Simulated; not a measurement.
With the unnamed program at the LDA level (PAW), BN in the hexagonal phase (P6_3/mmc; B on 2b, N on 2d) relaxes to a = 2.487 Å, c = 6.536 Å. B has 3 nearest neighbours from 1.44 Å (trigonal planar); N has 3 nearest neighbours from 1.44 Å (trigonal planar). Its formation energy from the elements is -1.46 eV/atom, with no fitted shifts.

It is gapped at this level: 3.44 eV (indirect). Electrons at the band edge weigh 0.44, 0.44, 0.75 mₑ (principal values).

The bulk modulus is 267 kbar. The relaxed-ion elastic constants in GPa are C11 = 917, C12 = 222, C13 = -1.7, C33 = 27.7, C44 = 4.0. Perturbation theory gives ε∞ = 5.05 (xx = yy), 2.76 (zz). Letting the ions move raises it to ε0 = 6.80 (xx = yy), 3.14 (zz). Born charges are B +2.04, N -2.04 e. The phonon dispersion is stable (no imaginary branch). Without the LO–TO term the highest mode at Γ lies at 1392 cm⁻¹.

The first step of the workflow began from a Materials Project structure, measured or hypothetical. Its sites differ from those of the usual phase in this space group: another stacking or structure type. Symmetry was held in the LDA relaxation. A crystal of weakly bound layers computed without a dispersion correction: the cell and the soft elastic constants depend strongly on that. The references are the lowest solids computed at this level, not always the standard phases (solids in place of the gases).

Potentials: the earlier of the program's two PAW sets. The files were generated under PBE; for other functionals the program regenerates the frozen cores, and for LDA and PBEsol the local potential too.
